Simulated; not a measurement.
Relaxed NbAs (NbAs type, space group I4_1md):

```
NbAs
1.0
   -1.72903     1.72903     5.88217
    1.72903    -1.72903     5.88217
    1.72903     1.72903    -5.88217
Nb As
2 2
Direct
  0.99911   0.99911   0.00000
  0.74911   0.24911   0.50000
  0.41689   0.41689   0.00000
  0.16689   0.66689   0.50000
```

Scan: atom 4 (As, nearest neighbour Nb at 2.624 Å; its periodic images, 3.5 Å or more away, move with it) is displaced along Cartesian z, direction (0.000, 0.000, 1.000) in Cartesian axes, by s. The other atoms stay.

Level of theory: r2SCAN (plane waves to 500 eV, PAW, scalar-relativistic). k mesh 15×15×15 (Γ-centred), Fermi-Dirac smearing 0.05 eV. E stands for the smeared free energy. With partly filled bands, energies and forces of such displacements shift with the k mesh and the smearing. At this level the bands of NbAs touch or barely overlap. NbAs is run without spin polarisation. NbAs was relaxed with its symmetry unable to fall. Relaxed NbAs has the space group of a phase filed in the COD or a table of measured cells, and wasn't matched to it further. ΔE is measured from the undisplaced structure. The last digit holds for this mesh only.

```
s (Å)   ΔE (meV/cell)
------  -------------
-0.520         2250.1
-0.416         1391.6
-0.312          755.5
-0.208       withheld
-0.104           77.8
0.000             0.0
0.104            71.7
0.208           273.8
0.312           586.1
0.416           986.2
0.520          1449.6
```

Fit a polynomial form (powers 2, 3, 4) to the given rows and predict ΔE at s = -0.208.

Least squares on the 10 given rows: ΔE = (6921)·s² + (-2838)·s³ + (-296.1)·s⁴, in meV/cell with s in Å; root-mean-square residual 1.13 meV/cell. At -0.208 the fit gives 324.4 meV/cell; the calculation gives 323.6 meV/cell, so the interpolation is off by 0.8 (+0.2 %). The quadratic term alone would give 299.4 meV/cell.

(For displaced atoms, the force is minus the slope of the energy, and its curvature is a force constant, which sets phonon frequencies.)
